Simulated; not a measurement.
Computed properties of B$_{2}$O$_{3}$

B2O3:
```yaml
crystal:
  lattice:
    - [4.40362, 0.00000, 0.00000]
    - [-2.20181, 3.81364, 0.00000]
    - [0.00000, 0.00000, 8.89433]
  atoms:
    - { symbol: B, position: [0.78407, 0.59498, 0.77608] }
    - { symbol: B, position: [0.40502, 0.18908, 0.10942] }
    - { symbol: B, position: [0.81092, 0.21593, 0.44275] }
    - { symbol: B, position: [0.59498, 0.78407, 0.22392] }
    - { symbol: B, position: [0.18908, 0.40502, 0.89058] }
    - { symbol: B, position: [0.21593, 0.81092, 0.55725] }
    - { symbol: O, position: [0.11968, 0.53028, 0.46252] }
    - { symbol: O, position: [0.46972, 0.58940, 0.79585] }
    - { symbol: O, position: [0.41060, 0.88032, 0.12919] }
    - { symbol: O, position: [0.53028, 0.11968, 0.53748] }
    - { symbol: O, position: [0.58940, 0.46972, 0.20415] }
    - { symbol: O, position: [0.88032, 0.41060, 0.87081] }
    - { symbol: O, position: [0.00000, 0.81686, 0.66667] }
    - { symbol: O, position: [0.18314, 0.18314, 0.00000] }
    - { symbol: O, position: [0.81686, 0.00000, 0.33333] }
```

Space group P3_121 (No. 152); conventional cell a = 4.4036 Å, b = 4.4036 Å, c = 8.8943 Å, α = 90.00°, β = 90.00°, γ = 120.00°.

Method: plane-wave PAW PBE. The cell and atoms are relaxed at this level. Other levels are named where they apply.

**Cell and energy**

Volume per atom: 9.96 Å³
Density: 2.32 g/cm³
Formation energy from the elements (no fitted shifts): -2.35 eV/atom

**Electronic structure**

- Band gap: 6.29 eV (indirect)
- Valence-band maximum: off the standard path, at k = (0.000, 0.427, 0.490) in fractions of the reciprocal vectors
- Conduction-band minimum: on the Γ–A line, 94 % of the way from Γ (2 equivalent valleys)
- Smallest direct gap on the standard path: 6.48 eV

The workflow started from a Materials Project entry (that database holds measured and hypothetical structures alike); the Crystallography Open Database files this formula in space group No. 152, but the cells were not matched. Whether it is the stable phase at ambient conditions was not checked. The PBE relaxation kept the symmetry of its start; its stability against distortions is not shown here. The references are the lowest solids computed at this level, not always the standard phases (solids in place of the gases).

Potentials: the earlier of the program's two PAW sets.
